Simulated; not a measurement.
One stationary structure of TaN. Method: PBEsol (plane waves to 420 eV, PAW, scalar-relativistic).

```
CELL_PARAMETERS angstrom
      5.17805     0.00000     0.00000
     -2.58903     4.48433     0.00000
      0.00000     0.00000     2.89582
ATOMIC_POSITIONS crystal
  N  0.39345 0.39345 0.00000
  N  0.00000 0.60655 0.00000
  N  0.60655 0.00000 0.00000
  Ta 0.00000 0.00000 0.00000
  Ta 0.66667 0.33333 0.50000
  Ta 0.33333 0.66667 0.50000
```

Determine the symmetry and give the standard cell with its independent sites.

Space group P-62m (No. 189); a = b = 5.178 Å, c = 2.896 Å, α = β = 90.00°, γ = 120.00°

```
atom  site  symmetry       x       y       z
----  ----  --------  ------  ------  ------
N       3f       m2m  0.0000  0.6065  0.0000
Ta      1a      -62m  0.0000  0.0000  0.0000
Ta      2d      -6..  0.3333  0.6667  0.5000
```

Give the shortest distances between elements (the closest pairs, up to four, under 3.6 Å).

N–Ta 2.04 Å; N–N 2.76 Å; Ta–Ta 2.90 Å.

* **Volume per atom**: 11.21 Å³
* **Band gap**: no gap (metallic)
* **Density of states at the Fermi level**: about 0.11 states/eV/atom (0.05 eV Fermi–Dirac broadening, 11×11×16 k-mesh)

No spin polarisation in the result.

It was reached from a disturbed copy of a P6/mmm (No. 191) cell, against which it lies -0.45 eV/atom.

The first start was generated by placing the elements on the sites of a structure type. A measured structure of TaN has the same space group, P-62m (No. 189); the sites were not compared with it. Another known form has space group No. 225.
